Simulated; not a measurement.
A starting guess for MoPt:

```
CELL_PARAMETERS angstrom
      2.76023     0.00000     0.00000
      0.00000     2.76023     0.00000
      0.00000     0.00000     3.82549
ATOMIC_POSITIONS crystal
  Pt 0.00000 0.00000 0.00000
  Mo 0.50000 0.50000 0.50000
```

**Question.** What pressure does the unnamed program at the PBEsol level (PAW) find here?

**Answer.** 8.7 GPa.

**Question.** Cell and atoms are relaxed under the start's symmetry. What changes?

**Answer.** The volume grows by 2.3 % and the energy changes by -68 meV/atom; space group P4/mmm. Structure at the end of this first relaxation, on a 12×12×9 k-mesh:
```
CELL_PARAMETERS angstrom
      2.70141     0.00000     0.00000
      0.00000     2.70141     0.00000
      0.00000     0.00000     4.08624
ATOMIC_POSITIONS crystal
  Pt 0.00000 0.00000 0.00000
  Mo 0.50000 0.50000 0.50000
```

The start of the workflow was typed in or built on a structure type; neither database checked (COD, Materials Project) lists it. Its standing as an ambient phase is unchecked. The PBEsol relaxation kept the symmetry of its start; whether a distortion lowers the energy is not shown. The run is not spin-polarised. Scalar-relativistic: spin–orbit coupling is off unless named, which matters more the heavier the elements.

Potentials: the later of the program's two PAW sets.
